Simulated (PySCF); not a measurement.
Data sheet of CH3Cd (SMILES [CH3][Cd], multiplicity 2)

```
quantity                         value                        level  conditions
--------------------------  ----------  ---------------------------  ----------
dipole moment                   0.09 D      B3LYP/def2-TZVPD, PySCF         [1]
dipole moment                   0.01 D  CAM-B3LYP/def2-TZVPD, PySCF         [1]
dipole moment                   0.09 D     M06-2X/def2-TZVPD, PySCF         [1]
dipole moment                   0.10 D        PBE/def2-TZVPD, PySCF         [1]
mean static polarisability  66.5 bohr³      B3LYP/def2-TZVPD, PySCF         [1]
mean static polarisability  66.5 bohr³  CAM-B3LYP/def2-TZVPD, PySCF         [1]
mean static polarisability  67.9 bohr³     M06-2X/def2-TZVPD, PySCF         [1]
mean static polarisability  66.1 bohr³        PBE/def2-TZVPD, PySCF         [1]
```

[1] gas phase, geometry B3LYP-D3(BJ)/def2-TZVP.

Read each number with its level of theory.
